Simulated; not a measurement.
The relaxed structure here is a generated cell of VSi2: the first start was made by placing the elements on the sites of a structure type, and the end was not matched to a known phase here, so it may be hypothetical.

The end point of a relaxation of VSi2. The numbers are results of PBE (plane waves to 420 eV, PAW, scalar-relativistic), not measurements.

```
CELL_PARAMETERS angstrom
     -2.98399     2.98399     2.41184
      2.98399    -2.98399     2.41184
      2.98399     2.98399    -2.41184
ATOMIC_POSITIONS crystal
  Si 0.65437 0.15437 0.80873
  Si 0.84563 0.65437 0.50000
  Si 0.15437 0.34563 0.50000
  Si 0.34563 0.84563 0.19127
  V  0.25000 0.25000 0.00000
  V  0.75000 0.75000 0.00000
```

Task: Find the space group and the Wyckoff positions (tolerance 0.01 Å).

Result: Space group I4/mcm (No. 140); a = 5.9680 Å, b = 5.9680 Å, c = 4.8237 Å, α = 90.00°, β = 90.00°, γ = 90.00°

```csv
atom,site,symmetry,x,y,z
Si,8h,m.2m,0.1544,0.3456,0.0000
V,4a,422,0.0000,0.0000,0.2500
```

This is the AFLOW prototype A2B_tI12_140_h_a (C16, as in Al2Cu).

Task: Give the shortest distances between elements (the closest pairs, up to four, under 3.6 Å).

Result: V–V 2.41 Å; Si–V 2.56 Å; Si–Si 2.61 Å.

| Quantity | Result |
|---|---|
| Volume per atom | 14.32 Å³ |
| Band gap | no gap (metallic) |
| Density of states at the Fermi level | about 0.65 states/eV/atom (0.05 eV Fermi–Dirac broadening, 12×12×12 k-mesh) |
| Magnetic moment | zero (the starting moments vanished) |

No spin polarisation in the result: the starting moments vanished.

The run could not lose the symmetry of its start, so the end can be a saddle point.
